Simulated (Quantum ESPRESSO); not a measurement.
```
SnO2
1.0
    4.76482     0.00000     0.00000
    0.00000     4.76482     0.00000
    0.00000     0.00000     3.20750
Sn O
2 4
Cartesian
  2.38241   2.38241   1.60375
  0.00000   0.00000   0.00000
  0.92452   3.84030   1.60375
  3.84030   0.92452   1.60375
  3.30693   3.30693   0.00000
  1.45789   1.45789   0.00000
```
The cell comes from the Materials Project (a computed structure). It is SnO2 in P4₂/mnm. Stability against distortions was not tested.

A lattice sum over point charges, one formal value an element (Sn +4, O -2), with no Sternheimer factor, costs far less than a self-consistent run. Taken along the main axis of each site's self-consistent tensor, it gives:

```tsv
site	V along that axis, point charges (a.u.)
O (atoms 3, 4, 5, 6)	-0.161
```

Problem. How do the values of PBE PAW (JTH datasets; density from pw.x of a modified build of Quantum ESPRESSO, gradients reconstructed from it by a script) compare?

Solution. 
| site | Vzz, PAW (a.u.) | PAW over point charges |
|---|---|---|
| O | -1.118 | 6.9 |
  Cores are frozen. Against all-electron runs on small test molecules, this scheme's |Vzz| missed by −2 to +6 % on O. Sn had no test against all-electron runs. Spin–orbit coupling is left out, a limit on Sn.
